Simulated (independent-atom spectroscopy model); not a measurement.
Calculated thin-foil intensities (RBEB ionisation, xraylib yields and rates) for an ideal detector. Only a fixed set of main lines is modelled (Kα, Kβ; from Sc Lℓ, Lη, Lα, Lβ1-4,6,15, Lγ1-3; from Gd Mα and Mβ, which are rough), and Siegbahn partners within 80 eV are merged at their weighted mean. Lines under 0.5 % are left out. Conditions: 300 keV beam, spectrum up to 40 keV.

Question: Every element of the compound shows at least one peak. Which elements are present, and in what ratio?

```tsv
energy (keV)	relative intensity
0.277	6.4
0.615	7.4
0.628	2.0
0.705	69.9
0.718	20.0
0.792	4.0
1.922	11.6
1.996	4.9
2.068	0.74
6.400	100.0
7.058	13.4
14.933	7.1
16.734	1.1
```

In this model the signal per atom, relative to the largest, is 0.362 for the peak at 0.277, 1.00 for the peak at 6.400, 0.985 for the peak at 1.922.

Answer: Y₂Fe₁₇C₃. Assignments: 0.277 C Kα1,2, 0.615 Fe Lℓ, 0.628 Fe Lη, 0.705 Fe Lα1,2, 0.718 Fe Lβ1, 0.792 Fe Lβ3,4, 1.922 Y Lα1,2, 1.996 Y Lβ1, 2.068 Y Lβ3,4, 6.400 Fe Kα1,2, 7.058 Fe Kβ1,3, 14.933 Y Kα1,2, 16.734 Y Kβ1,3. Intensity over signal per atom gives C 6.4/0.362 ≈ 18, Fe 100.0/1.00 ≈ 100, Y 11.6/0.985 ≈ 12, in the ratio 3 : 17 : 2.
